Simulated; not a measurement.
A starting guess for GeW:

```yaml
crystal:
  lattice:
    - [4.08356, 0.00000, 0.00000]
    - [-2.04178, 3.53646, 0.00000]
    - [0.00000, 0.00000, 5.69148]
  atoms:
    - { symbol: W, position: [0.00000, 0.00000, 0.00000] }
    - { symbol: W, position: [0.00000, 0.00000, 0.50000] }
    - { symbol: Ge, position: [0.33333, 0.66667, 0.25000] }
    - { symbol: Ge, position: [0.66667, 0.33333, 0.75000] }
```

### Question
What pressure does the unnamed program at the PBE level (PAW) find here?

### Answer
-16.3 GPa.

### Question
Cell and atoms are relaxed under the start's symmetry. What changes?

### Answer
The volume shrinks by 21.8 % and the energy changes by -484 meV/atom; space group P6_3/mmc. Structure at the end of this first relaxation, on a coarse k-mesh:
```yaml
crystal:
  lattice:
    - [3.18583, 0.00000, 0.00000]
    - [-1.59292, 2.75901, 0.00000]
    - [0.00000, 0.00000, 7.31498]
  atoms:
    - { symbol: W, position: [0.00000, 0.00000, 0.00000] }
    - { symbol: W, position: [0.00000, 0.00000, 0.50000] }
    - { symbol: Ge, position: [0.33333, 0.66667, 0.25000] }
    - { symbol: Ge, position: [0.66667, 0.33333, 0.75000] }
```

A made-up cell: these elements were put on the sites of a structure type; neither database checked (COD, Materials Project) lists it. Whether it is the stable phase at ambient conditions was not checked. The cell was relaxed with PBE under the symmetry of its start; its stability against distortions is not shown here. The run is not spin-polarised. Spin–orbit coupling is left out wherever it is not named.

Potentials: the later of the program's two PAW sets.
